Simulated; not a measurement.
input.yaml:

```yaml
crystal:
  lattice:
    - [0.0, 3.5716830629, 3.5716830629]
    - [7.1433661258, 3.5716830629, 3.5716830629]
    - [7.1433661258, 7.1433661258, 0.0]
  atoms:
    - { symbol: Pa, position: [0.0, 0.0, 0.0], spin: 2.0 }
    - { symbol: Sb, position: [0.25, 0.25, 0.0] }
    - { symbol: Pa, position: [0.0, 0.0, 0.5], spin: -2.0 }
    - { symbol: Sb, position: [0.25, 0.25, 0.5] }
basis:
  ecutwfc: 420
  ecutrho_ratio: 4
kpoints:
  mp_grid: { grid: [8, 8, 4] }
hamiltonian:
  xc: pbe
  hubbard: { sites: [{ species: Pa, l: f, u_eff: 2.0 }] }
scf:
  occupations: { method: gaussian, width: 0.05 }
  lower_state_search: "off"
output:
  forces: true
  stress: true
  eigenvalues: true
  populations: true
  hubbard: { sites: [{ species: Pa, l: f }] }
magnetization:
  spin_polarized: true
checkpoint:
  read: start.run
```

Launched as:
```sh
dft run input.yaml --threads 2 --pin off --max-ram 3072MiB --backend cpu --events-out ev --progress --plain --runs-dir out
```

The folder start.run holds the converged state of an earlier run on the same cell, on a coarser mesh; the run starts from that state's density and uses only the symmetry operations that the state has.

This is a trial structure: such lanthanide and actinide compounds mostly take the rock-salt structure.

**Question.** What will the run give?

**Answer.** Pressure 0.8 GPa, gap on the mesh 0.04 eV (close to the smearing width), site spin moments Pa 1.68, -1.68 μB, largest force component 0.005 eV/Å (PBE+U, scalar-relativistic).

The output:

```
checkpoint.read: the saved state is not known to keep all of this run's symmetry; the run is made under 2 of its 8 symmetry operations, on 86 k-points of its mesh in the place of 39
Sb: projections on atomic orbitals take those of the free atom [Kr] 4d10 5s2 5p3, of charge +0.00 (hamiltonian.pseudopotentials.projection_atoms); the dataset's partial waves leave at most 3.6e-6 of an orbital's norm unspanned inside its sphere
band count auto-derived: 46 (N_el = 56.0; filled up to band 28; 36 by the electrons, moments and atoms)
Pseudopotentials: kind: paw
Pseudopotential: Pa, paw, valence charge 13, recommended cutoff 420 eV (normal), Pa.paw
Pseudopotential: Sb, paw, valence charge 15, recommended cutoff 420 eV (normal), Sb.paw
Crystal: 4 atoms, lattice volume = 182.255 Å³
Basis set: ecut = 420 eV, 3579 PW (Γ), FFT grids on a1, a2−a3, −a1+a2, exchange–correlation on 72×72×96 points (8 copies of the dense FFT grid, shifted against one another)
Bands: 46, of which v1, the nominal top of the filled ones, is band 28 counted from 1 (27 counted from 0)
Symmetry: 2 space group operations
k-points: 86 of 256 (time reversal used)
Initial density: read from a saved state, or passed on in memory by an earlier SCF of this step, an earlier step, the calling program or the single point that the run made first
Starting moments: Σ|m| = 4 μB on 2 of 4 sites; this step starts from the density that it was given
Initial wavefunctions: pseudopotential atomic-orbital guess
Functional: x = pbe(κ = 0.804, μ = 0.21951), c = pbe(β = 0.06672)
iter 1 solved again at ethr=1.19e-6 eV; its pass at ethr=3.10e-3 eV (dr2=6.65e-4 eV) is discarded
```

SCF trace (energy estimate counted from the last row):
```tsv
iteration	ΔE (eV)	density residual (eV)
1	9.7e-05	5.42e-5
2	7.2e-05	2.54e-5
3	2.3e-05	2.17e-6
4	7.0e-06	1.19e-6
5	3.0e-06	4.60e-7
6	1.0e-06	9.64e-8
7	1.0e-06	5.78e-8
8	0.000	2.97e-8
```

```
SCF 1 converged in 8 iterations: F = -40261.268816 eV  dr2 = 2.97e-8
SCF converged after 8 iterations
Magnetization: 0.0000 μB (28.0000 up, 28.0000 down)
Absolute magnetization: 4.0868 μB (∫|ρ↑−ρ↓|, with the PAW one-centre terms)
Per-site moments (μB) at R_I (Å): [(1.67719, 1.27593), (-0.00077, 1.27593), (-1.67718, 1.27593), (0.00077, 1.27593)]
Free energy (F): -40261.268816 eV
E sigma→0 (E₀):  -40261.268432 eV
Entropy (-TS):   -0.000767 eV (-0.192 meV/atom)
Fermi energy:    7.858411 eV
--- Forces (eV/Å), atoms counted from 1 ---
  atom   1  Pa     0.00527198    -0.00319348     0.00319348
  atom   2  Sb    -0.00524011     0.00319335    -0.00319335
  atom   3  Pa     0.00526756    -0.00319152     0.00319152
  atom   4  Sb    -0.00518540     0.00320314    -0.00320314
--- Stress (GPa, compression-positive) ---
        0.870154       0.026087      -0.026087
        0.026089       0.837787      -0.020998
       -0.026089      -0.020998       0.837787
  P = ⅓ Tr σ = 0.8486 GPa (8.486 kbar)
--- Löwdin populations: 4 sites ---
  site symbol       q [e]    m [muB]
     0     Pa     12.7261     2.0363
     1     Sb     15.2256     0.0016
     2     Pa     12.7260    -2.0363
     3     Sb     15.2256    -0.0016
--- Occupation matrices: 2 shells (run DFT+U table (all-electron-ortho-atomic); ε = 2.00e-2, under-converged) ---
  Pa0 f_5F up     Tr n = 1.8977  λ = 0.011 0.011 0.016 0.017 0.018 0.868 0.957
  Pa0 f_5F dn     Tr n = 0.0842  λ = 0.009 0.010 0.010 0.013 0.014 0.014 0.014
  Pa2 f_5F up     Tr n = 0.0842  λ = 0.009 0.010 0.010 0.013 0.014 0.014 0.014
  Pa2 f_5F dn     Tr n = 1.8977  λ = 0.011 0.011 0.016 0.017 0.018 0.868 0.957
```

Run time: 120 s on 2 threads of Arm Neoverse V1, with other jobs on the host, peak memory 1.4 GiB.

Absolute energies hang on the potentials; compare differences alone.

Open d and f shells can converge to several self-consistent states; this is the one that the run reached. No spin–orbit coupling, a notable omission for heavy elements. The order of the orbitals lowers the symmetry: the run keeps 2 of the 8 point operations that the cell and its moments have. Site moments are of spin, integrated over atomic spheres. A gap on the mesh alone may be smaller, or close, between its points. Spin–orbit coupling shifts the heavy anion's p levels by more than this gap and may close it.
